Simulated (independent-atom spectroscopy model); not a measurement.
Calculated: specular X-ray reflectivity by Parratt recursion with Névot-Croce roughness and Henke factors; no beam divergence or background; θ is the grazing angle of incidence, not 2θ. Photon energy 8047.8 eV (λ = 1.5406 Å).

Q: A film of ZrO₂ lies on SiC (density 3.21 g/cm³, roughness 0.97 nm). What thickness, density and surface roughness give this curve?

(θ (°), log₁₀ R): (0.080, -0.01), (0.110, -0.01), (0.140, -0.02), (0.170, -0.02), (0.200, -0.03), (0.230, -0.04), (0.260, -0.06), (0.290, -0.10), (0.320, -0.38), (0.350, -0.93), (0.380, -1.00), (0.410, -1.61), (0.440, -1.48), (0.470, -1.55), (0.500, -2.00), (0.530, -2.08), (0.560, -1.94), (0.590, -2.13), (0.620, -2.50), (0.650, -2.45), (0.680, -2.36), (0.710, -2.53), (0.740, -2.83), (0.770, -2.81), (0.800, -2.71), (0.830, -2.82), (0.860, -3.08), (0.890, -3.12), (0.920, -3.02), (0.950, -3.08), (0.980, -3.28), (1.010, -3.39), (1.040, -3.31), (1.070, -3.32), (1.100, -3.46), (1.130, -3.60), (1.160, -3.58), (1.190, -3.55), (1.220, -3.64), (1.250, -3.78), (1.280, -3.81), (1.310, -3.78), (1.340, -3.82), (1.370, -3.93), (1.400, -4.00), (1.430, -3.99), (1.460, -4.00), (1.490, -4.08), (1.520, -4.16), (1.550, -4.18)

A: The curve was made with thickness 32.5 nm, density 5.02 g/cm³ and roughness 0.3 nm. In a fit the fringe spacing fixes the thickness, the fringe contrast, and the critical angle where the film's is the higher one, the density, and the decay at high angle the roughness. Three successive clear minima on this grid, from 1.01° to 1.28°, give λ/(2Δsin θ) ≈ 33 nm without a refraction correction.
